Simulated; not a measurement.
WO$_{3}$ (space group Pbcm)

```
WO3
1.0
    3.88590     0.00000     0.00000
    0.00000     7.65675     0.00000
    0.00000     0.00000     7.47658
W O
4 12
Cartesian
  3.66749   7.44846   5.60744
  0.21841   0.20829   1.86915
  3.66749   4.03667   1.86915
  0.21841   3.62008   5.60744
  3.86229   5.81541   1.86915
  0.02361   1.84134   5.60744
  3.86229   5.66972   5.60744
  0.02361   1.98704   1.86915
  1.98511   0.08907   1.86915
  1.90079   7.56768   5.60744
  1.98511   3.73930   5.60744
  1.90079   3.91745   1.86915
  0.00000   0.00000   3.73829
  0.00000   0.00000   0.00000
  0.00000   3.82838   3.73829
  0.00000   3.82838   0.00000
```

The slice is a (010) plane (indices of the conventional cell) through the point (0.000, 0.500, 0.000) (fractional), spanned by u = [100] and v = [001] in vectors of this cell: u (3.89 Å) and v (7.48 Å, at 90° to u). It covers one period; positions are fractions (u, v).

Level of theory: PBEsol (plane waves to 420 eV, PAW, scalar-relativistic). k mesh 7×4×4. Inside the PAW spheres the values are not all-electron values, and peaks at nuclei hang on which shells count as valence. Spin-orbit coupling is left out, though W is heavy. This structure of WO3 comes from the Materials Project and wasn't matched to a measured cell, so whether it has been observed is unchecked; the measured cells at hand have space group No. 2 or 14, or 129 (the high-temperature tetragonal phase). WO3 is run without spin polarisation. WO3 was relaxed with its symmetry unable to fall.

Three fields on this plane, each scaled to ten steps between its own extremes (0 low, 9 high; the total valence density on a logarithmic scale, the potential cut 8 eV below its top; x marks points blanked near nuclei; v = 0 in the bottom row):

Map A
```
|xxx7531001247xx|
|xx864322222468x|
|887654444434578|
|998766677655568|
|xxx977xxxx76679|
|xxxx99xxxxx779x|
|xxxx9xxxxxx779x|
|xxxx99xxxxx779x|
|xxx977xxxx76679|
|998766677655568|
|887654444434578|
|xx864322222468x|
|xxx7531001247xx|
|xxx7520000257xx|
|xxx7421001357xx|
|xx864222223468x|
|887543444445678|
|986555677666789|
|x97667xxxx779xx|
|xx977xxxxx99xxx|
|xx977xxxxxx9xxx|
|xx977xxxxx99xxx|
|x97667xxxx779xx|
|986555677666789|
|887543444445678|
|xx864222223468x|
|xxx7421001357xx|
|xxx7520000257xx|
```

Map B
```
|xxx9510000059xx|
|xx972001100279x|
|653211355310356|
|343214899851112|
|xxx626xxxx94137|
|xxxx37xxxxx616x|
|xxxx3xxxxxx627x|
|xxxx37xxxxx616x|
|xxx626xxxx94137|
|343214899851112|
|653211355310356|
|xx972001100279x|
|xxx9510000059xx|
|xxx9610000169xx|
|xxx9500000159xx|
|xx972001100279x|
|665301355311235|
|321115899841234|
|x73149xxxx626xx|
|xx616xxxxx73xxx|
|xx726xxxxxx3xxx|
|xx616xxxxx73xxx|
|x73149xxxx626xx|
|321115899841234|
|665301355311235|
|xx972001100279x|
|xxx9500000159xx|
|xxx9610000169xx|
```

Map C
```
|xxx0000000000xx|
|xx000000000000x|
|101000000000011|
|433210000000124|
|xxx510xxxx00159|
|xxxx10xxxxx013x|
|xxxx0xxxxxx001x|
|xxxx10xxxxx013x|
|xxx510xxxx00159|
|433210000000124|
|101000000000011|
|xx000000000000x|
|xxx0000000000xx|
|xxx0000000000xx|
|xxx0000000000xx|
|xx000000000000x|
|111000000000010|
|442100000001233|
|x95100xxxx015xx|
|xx310xxxxx01xxx|
|xx100xxxxxx0xxx|
|xx310xxxxx01xxx|
|x95100xxxx015xx|
|442100000001233|
|111000000000010|
|xx000000000000x|
|xxx0000000000xx|
|xxx0000000000xx|
```

Task: Assign the maps to these fields: density of the lowest conduction band (whole band as if filled, smooth part); electron localisation function (ELF); valence electron density.

Result: A is the valence electron density; B is the electron localisation function (ELF); C is the density of the lowest conduction band (whole band as if filled, smooth part).
